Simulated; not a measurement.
## Si started midway between two neighbours in diamond, 65 atoms, charge 0

Computed with DFT, PBEsol, PAW, plane waves.

Command:

```sh
dft run in.yaml --threads 2 --pin off --max-ram 30400MiB --runs-dir r --events-out ev --progress --plain --backend cuda --devices 0, --max-vram 18GiB
```

The input less its lattice and atoms:

```yaml
crystal:
  symmetry: { detect: false }
kpoints:
  mp_grid: { grid: [1, 1, 1], shift: [0.25, 0.25, 0.25] }
hamiltonian:
  xc: pbesol
scf:
  occupations: { method: fermi_dirac, width: 0.01 }
relax:
  f_tol: 0.03
  max_steps: 80
  escape_saddle: false
  adjacent_minimum: "off"
output:
  forces: true
  eigenvalues: true
  populations: true
```

Start:

```
C Si
1.0
     7.10761    0.00000    0.00000
     0.00000    7.10761    0.00000
     0.00000    0.00000    7.10761
C Si
64 1
Direct
  0.99894 0.00142 0.99749
  0.99689 0.99872 0.49702
  0.99556 0.49877 0.99950
  0.00124 0.49963 0.50290
  0.50371 0.00015 0.99881
  0.49716 0.99746 0.50185
  0.50197 0.49796 0.99563
  0.42827 0.43301 0.43021
  0.12921 0.12297 0.12846
  0.12766 0.12585 0.62662
  0.12404 0.62407 0.12553
  0.12582 0.62493 0.62609
  0.62501 0.12536 0.11837
  0.62783 0.12460 0.62098
  0.62929 0.62786 0.12298
  0.69724 0.70427 0.70013
  0.24941 0.24869 0.99419
  0.24447 0.24760 0.49546
  0.24894 0.75220 0.99650
  0.25340 0.75046 0.49967
  0.74949 0.24605 0.99971
  0.74687 0.24973 0.50008
  0.74579 0.74964 0.99969
  0.75270 0.74469 0.49898
  0.37337 0.37238 0.12557
  0.37501 0.37590 0.62632
  0.37572 0.87468 0.12909
  0.37808 0.87335 0.62464
  0.86993 0.37669 0.13246
  0.87211 0.37233 0.62418
  0.87744 0.87428 0.12346
  0.87385 0.87415 0.62017
  0.25420 0.99874 0.25520
  0.25505 0.99781 0.74536
  0.25413 0.49985 0.24938
  0.25235 0.49722 0.74961
  0.75152 0.99464 0.25564
  0.74868 0.99727 0.75163
  0.75326 0.49175 0.24812
  0.74871 0.50036 0.75644
  0.37638 0.12880 0.37358
  0.37583 0.12912 0.87600
  0.37737 0.62357 0.38304
  0.37264 0.62489 0.87783
  0.87527 0.12948 0.37653
  0.87831 0.11869 0.87854
  0.87187 0.62488 0.37732
  0.87910 0.62357 0.87623
  0.99958 0.24899 0.24735
  0.00013 0.24693 0.73962
  0.00447 0.74693 0.24608
  0.99973 0.74608 0.75106
  0.49568 0.25283 0.24716
  0.50001 0.24896 0.74881
  0.50180 0.75093 0.24870
  0.50084 0.75309 0.74906
  0.12167 0.37575 0.37370
  0.12309 0.36799 0.87647
  0.12235 0.87788 0.37329
  0.12919 0.87509 0.86913
  0.62654 0.37300 0.37429
  0.62562 0.37073 0.87531
  0.62359 0.87305 0.37656
  0.62530 0.87837 0.88111
  0.56701 0.55935 0.56420
```

Steps:

| step | energy less the first (eV) | largest force component (eV/Å) |
| --- | --- | --- |
| start | 0.000 | 4.339 |
| 1 | -2.840 | 2.339 |
| 2 | -3.735 | 1.621 |
| 3 | -4.489 | 2.594 |
| 4 | -4.947 | 3.492 |
| 5 | -5.968 | 3.014 |
| 6 | -7.671 | 2.125 |
| 7 | -8.577 | 1.750 |
| 8 | -8.750 | 1.039 |
| 9 | -8.757 | 1.105 |
| 10 | -8.777 | 0.405 |
| 11 | -8.789 | 0.211 |
| 12 | -8.795 | 0.247 |
| 13 | -8.801 | 0.339 |
| 14 | -8.831 | 0.829 |
| 15 | -8.912 | 1.315 |
| 16 | -8.997 | 2.378 |
| 17 | -9.217 | 1.432 |
| 18 | -9.411 | 0.701 |
| 19 | -9.459 | 1.250 |
| 20 | -9.607 | 0.832 |
| 21 | -9.674 | 1.046 |
| 22 | -9.751 | 1.246 |
| 23 | -9.861 | 2.292 |
| 24 | -9.905 | 2.435 |
| 25 | -10.340 | 2.735 |
| 26 | -10.854 | 2.195 |
| 27 | -11.408 | 1.907 |
| 28 | -12.032 | 0.973 |
| 29 | -12.139 | 0.462 |
| 30 | -12.150 | 0.341 |
| 31 | -12.160 | 0.152 |
| 32 | -12.162 | 0.125 |
| 33 | -12.162 | 0.045 |
| 34 | -12.162 | 0.016 |

A structure on the way, about -9.22 eV from the start:

```xyz
65
Lattice="7.1076 0.0000 0.0000 0.0000 7.1076 0.0000 0.0000 0.0000 7.1076" Properties=species:S:1:pos:R:3 pbc="T T T"
C     0.0170    0.0082    7.1064
C     0.0124    7.0907    3.5496
C     0.0156    3.5594    0.0292
C     0.0104    3.5641    3.5495
C     3.5701    0.0173    7.0887
C     3.5645    7.1011    3.5516
C     3.5668    3.5592    0.0131
C     2.7925    3.6944    3.5414
C     0.9168    0.8999    0.8749
C     0.8691    0.8588    4.4382
C     0.8764    4.4547    0.8650
C     0.8522    4.4855    4.4619
C     4.4445    0.8732    0.8709
C     4.4972    0.8432    4.4319
C     4.4485    4.4402    0.9150
C     4.6629    4.5867    4.6214
C     1.7971    1.7964    7.1019
C     1.6845    1.7146    3.5390
C     1.7883    5.3418    7.0979
C     1.7122    5.4133    3.5236
C     5.3521    1.7750    0.0139
C     5.4620    1.6618    3.4892
C     5.3367    5.3406    0.0298
C     5.3791    5.3572    3.5778
C     2.6805    2.6882    0.8978
C     2.3241    2.7458    4.3753
C     2.6782    6.2406    0.8743
C     2.6809    6.2209    4.4269
C     6.2495    2.6753    0.8794
C     6.2915    2.6692    4.4569
C     6.2252    6.2243    0.8941
C     6.2480    6.2437    4.4445
C     1.7855    0.0133    1.7677
C     1.8004    0.0109    5.3161
C     1.7261    3.5847    1.7124
C     1.6652    3.5725    5.3957
C     5.3366    7.0887    1.7739
C     5.3529    7.0987    5.3389
C     5.3776    3.5348    1.7564
C     5.4607    3.6307    5.4566
C     2.6709    0.8925    2.6697
C     2.6865    0.9246    6.1932
C     2.4885    4.5651    2.5578
C     2.6697    4.4391    6.2181
C     6.2919    0.8263    2.6432
C     6.2303    0.8919    6.2227
C     6.2313    4.4483    2.6688
C     6.2899    4.4743    6.2996
C     0.0146    1.7676    1.7534
C     0.0172    1.7633    5.3434
C     0.0006    5.3390    1.7711
C     0.0079    5.3659    5.3470
C     3.5728    1.7576    1.7544
C     3.6515    1.7930    5.3176
C     3.5445    5.3389    1.7763
C     3.5812    5.3376    5.3389
C     0.8592    2.6574    2.6330
C     0.8624    2.6811    6.2648
C     0.8657    6.2614    2.6609
C     0.9149    6.2412    6.2188
C     4.6611    2.4726    2.4897
C     4.5049    2.6934    6.2784
C     4.4497    6.2062    2.6787
C     4.4458    6.2325    6.2347
Si    4.1657    3.0634    4.0054
```

End:

```xyz
65
Lattice="7.1076 0.0000 0.0000 0.0000 7.1076 0.0000 0.0000 0.0000 7.1076" Properties=species:S:1:pos:R:3 pbc="T T T"
C     0.0376    7.0875    0.0121
C     0.0218    7.0922    3.5673
C     0.0389    3.5485    0.0219
C     7.0892    3.5598    3.5316
C     3.5896    0.0219    7.0983
C     3.5984    0.0324    3.5947
C     3.5717    3.5334    0.0099
C     2.3722    3.6795    2.8689
C     0.9170    0.8745    0.8622
C     0.8908    0.8751    4.4607
C     0.9412    4.3989    0.9222
C     0.8500    4.5439    4.4672
C     4.4834    0.8576    0.8899
C     4.5593    0.8429    4.4752
C     4.4387    4.4351    0.9280
C     4.5413    4.5456    4.5705
C     1.8218    1.7624    7.0538
C     1.6518    1.7153    3.4946
C     1.8169    5.3167    0.0244
C     1.8080    5.5271    3.6824
C     5.3813    1.7658    0.0306
C     5.4403    1.6939    3.5335
C     5.3575    5.3205    0.0462
C     5.3600    5.3404    3.5791
C     2.6929    2.5824    0.8358
C     2.1345    2.9677    4.0722
C     2.7000    6.2596    0.8731
C     2.7030    6.3210    4.5408
C     6.2397    2.6552    0.8825
C     6.2681    2.6702    4.4552
C     6.2664    6.1961    0.9192
C     6.2556    6.2219    4.4625
C     1.8020    0.0102    1.7731
C     1.8205    0.0559    5.3744
C     1.7169    3.2997    1.6869
C     1.6898    3.6315    5.3135
C     5.3723    7.0830    1.7934
C     5.3932    7.0755    5.3524
C     5.3506    3.5359    1.7821
C     5.4298    3.5879    5.4184
C     2.6869    0.8903    2.6791
C     2.7265    0.9358    6.1886
C     2.7712    4.8959    2.8259
C     2.6910    4.4398    6.2214
C     6.2671    0.8260    2.6587
C     6.2627    0.8778    6.2385
C     6.2212    4.4381    2.6795
C     6.2818    4.4609    6.2775
C     7.0595    1.7043    1.7227
C     0.0263    1.7742    5.3425
C     0.0537    5.3031    1.8160
C     0.0069    5.3718    5.3611
C     3.5956    1.7198    1.7523
C     3.7691    1.7438    5.3680
C     3.5873    5.4280    1.7705
C     3.5906    5.3741    5.3939
C     0.7483    2.5256    2.5702
C     0.9084    2.6774    6.2130
C     0.9201    6.2566    2.6961
C     0.9316    6.2289    6.2460
C     4.5662    2.5300    2.5900
C     4.5407    2.6559    6.2870
C     4.4931    6.2523    2.6872
C     4.4828    6.2295    6.2636
Si    3.8025    3.0493    4.0631
```

Self-consistency was reached.

Time: 90 s of wall time on one NVIDIA H100 with 2 processor threads, on a host shared with other runs; peak host memory 1.2 GiB.

How much energy did the relaxation gain, and which atom moved most?

12.16 eV in 34 steps, from a start with small random displacements (neighbours that lie too close to an added atom are first pushed off); atom 65 (Si) moved 0.96 Å, the median atom 0.07 Å (drift of the whole cell removed).

The one k point has no symmetry partners, which can distort the end along one axis.
